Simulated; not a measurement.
A starting guess for BeTe:

```xyz
2
Lattice="0.0000 2.7990 2.7990 2.7990 0.0000 2.7990 2.7990 2.7990 0.0000" Properties=species:S:1:pos:R:3 pbc="T T T"
Te     4.1986     4.1986     4.1986
Be     0.0000     0.0000     0.0000
```

Task: What pressure does plane-wave PAW PBEsol find here?

Result: 0.2 GPa.

Task: Cell and atoms are relaxed under the start's symmetry. What changes?

Result: The volume grows by 0.4 % and the energy changes by 0 meV/atom; space group F-43m. Structure at the end of this first relaxation, on a coarse k-mesh:
```xyz
2
Lattice="0.0000 2.8025 2.8025 2.8025 0.0000 2.8025 2.8025 2.8025 0.0000" Properties=species:S:1:pos:R:3 pbc="T T T"
Te     4.2038     4.2038     4.2038
Be     0.0000     0.0000     0.0000
```

The cell was relaxed with PBEsol under the symmetry of its start. Spin–orbit coupling is left out wherever it is not named.

Potentials: the later of the program's two PAW sets.
